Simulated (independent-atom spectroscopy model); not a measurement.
# X-ray reflectivity of BN / Hf / SiO₂

Model calculation of the specular X-ray reflectivity by Parratt recursion with Névot-Croce roughness and Henke factors; no beam divergence or background; θ is the grazing angle of incidence, not 2θ. Photon energy 8047.8 eV; layers from the top.

| layer | density (g/cm³) | thickness (nm) | roughness of its top (nm) |
| --- | --- | --- | --- |
| BN | 2.05 | 10.1 | 0.53 |
| Hf | 11.39 | 17.9 | 0.37 |
| SiO₂ | 2.2 | substrate | 0.91 |

```
θ (°)  log₁₀ R
 0.09     0.00
 0.13     0.00
 0.17    -0.01
 0.21    -0.01
 0.25    -0.03
 0.29    -0.05
 0.33    -0.10
 0.37    -0.17
 0.41    -0.27
 0.45    -0.59
 0.49    -1.39
 0.53    -1.08
 0.57    -1.24
 0.61    -1.92
 0.65    -2.91
 0.69    -2.23
 0.73    -2.03
 0.77    -2.07
 0.81    -2.38
 0.85    -2.90
 0.89    -2.61
 0.93    -2.38
 0.97    -2.49
 1.01    -2.89
 1.05    -3.57
 1.09    -3.69
 1.13    -3.37
 1.17    -3.18
 1.21    -3.16
 1.25    -3.31
 1.29    -3.56
 1.33    -3.54
 1.37    -3.42
 1.41    -3.46
 1.45    -3.68
 1.49    -4.02
 1.53    -4.31
 1.57    -4.28
 1.61    -4.10
 1.65    -3.99
 1.69    -3.99
 1.73    -4.09
 1.77    -4.19
 1.81    -4.24
 1.85    -4.28
 1.89    -4.39
 1.93    -4.56
 1.97    -4.72
 2.01    -4.80
 2.05    -4.77
```

The reflectivity stays below one half from 0.45° on. Away from its ends the grid shows 7 minima deeper than 0.02 in log₁₀ R, and log₁₀ R is -4.8 at 2.05°. Above the critical angle this step would barely resolve the fastest fringes.
